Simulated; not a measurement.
SiO$_{2}$ (rutile, space group No. 136) at seven volumes, the unnamed program at the r²SCAN level (PAW), shape and atoms relaxed at each. One row is withheld.

```json
[
 {"V (Å³/atom)": "7.090", "P (GPa)": "35.99", "gap on the k-mesh (eV)": "7.85"},
 {"V (Å³/atom)": "7.324", "P (GPa)": "21.88", "gap on the k-mesh (eV)": "7.57"},
 {"V (Å³/atom)": "7.558", "P (GPa)": "?", "gap on the k-mesh (eV)": "?"},
 {"V (Å³/atom)": "7.792", "P (GPa)": "-0.02", "gap on the k-mesh (eV)": "6.51"},
 {"V (Å³/atom)": "8.025", "P (GPa)": "-8.25", "gap on the k-mesh (eV)": "6.06"},
 {"V (Å³/atom)": "8.259", "P (GPa)": "-14.86", "gap on the k-mesh (eV)": "5.66"},
 {"V (Å³/atom)": "8.493", "P (GPa)": "-19.94", "gap on the k-mesh (eV)": "5.32"}
]
```

### Question
Fit the shown pressures and predict the withheld one.

### Answer
P = (3/2)B₀(x^(7/2) − x^(5/2))[1 + (3/4)(B′ − 4)(x − 1)] with x = (V₀/V)^(2/3). Least squares on the six rows gives V₀ = 7.790 Å³/atom, B₀ = 296 GPa, B′ = 5.52. At V = 7.558, x = 1.0204 and P = 9.73 GPa. The run itself gave 9.96 GPa.

### Question
Do the same for the gap.

### Answer
A parabola in y = ln(V/V₀) gives E_g = 6.54 + (-14.6)y + (1)y² eV; at y = -0.0302 that is 6.98 eV. The run gave 7.02 eV.

Space group P4_2/mnm (rutile). This is a known high-pressure phase of the composition, computed here at zero temperature and at the pressures in the table (negative ones are tension). The cell was relaxed with r²SCAN under the symmetry of its start; its stability against distortions is not shown here. The volume moved by 38 % from the start of the relaxation.

Potentials: the later of the program's two PAW sets.
